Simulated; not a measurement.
A relaxed cell of TaF5 is given with its symmetry left out. The cell was found from a structure generator's guess, not taken from experiment.

Theory: DFT PBE, scalar-relativistic, plane waves, PAW. Cutoff 420 eV, Γ-centred mesh, Gaussian smearing, collinear spin.

```
Ta F
1.0
     4.02046    0.00000    0.00000
    -2.01023    3.48182    0.00000
     0.00000    0.00000    4.53629
Ta F
1 5
Cartesian
  0.0000 0.0000 0.0000
  0.0000 2.3212 0.0000
  2.0102 1.1606 0.0000
  2.0102 0.0000 2.2681
  1.0051 1.7409 2.2681
  -1.0051 1.7409 2.2681
```

Energies over the elements count from the elements' standard structures at the same level (F₂ as a molecule), with no fitted energy shifts.

Task: What space group does it have?

Result: P6/mmm (No. 191). Conventional cell: a = 4.020 Å, c = 4.536 Å. 

Task: What is its formation energy per atom?

Result: −0.83 eV/atom.

Task: Is it a metal?

Result: Yes, bands cross the Fermi level on the 12×12×8 mesh.

Task: Which magnetic moments does it keep?

Result: 0.46 μB per atom net, the space between the atoms included; by site: Ta 0.9; F 0.4 (×3) μB.

Task: From what recipe could a structure generator have reached it?

Result: One such recipe: species swapped into a database cell of ErNi5 (P6/mmm, No. 191). Other recipes can lead to the same cell.

The last run used collinear spin, a 12×12×8 mesh (in the run's order of axes) for its 6-atom cell and Gaussian smearing of 0.10 eV. No dispersion correction is applied, so the spacing and binding between layers, chains or molecules are poorly described. Spin–orbit coupling, which can matter for Ta, is left out. The magnetic state reached may not be the lowest. Symmetry constrained the relaxation, so the result can be a saddle point. Another cell of TaF5 relaxed alike but without spin, in P-62m, lies 1.43 eV/atom lower, so this cell isn't the stable form at this level.

Wall time of the runs with 6 atoms in the input, where recorded: PBE single point, 39 s; PBE cell relaxation (3 runs), 61 s to 3.2 min each. They ran on one thread of Intel Xeon at 2.5 GHz (Skylake/Cascade Lake). Launch command: `dft run input.yaml --threads 1 --pin off --max-ram 2560MiB --backend cpu --events-out ev --progress --plain --runs-dir out`. The times give a sense of scale, and aren't a controlled comparison. The hosts were shared, so the times are rough. The program was a development build.
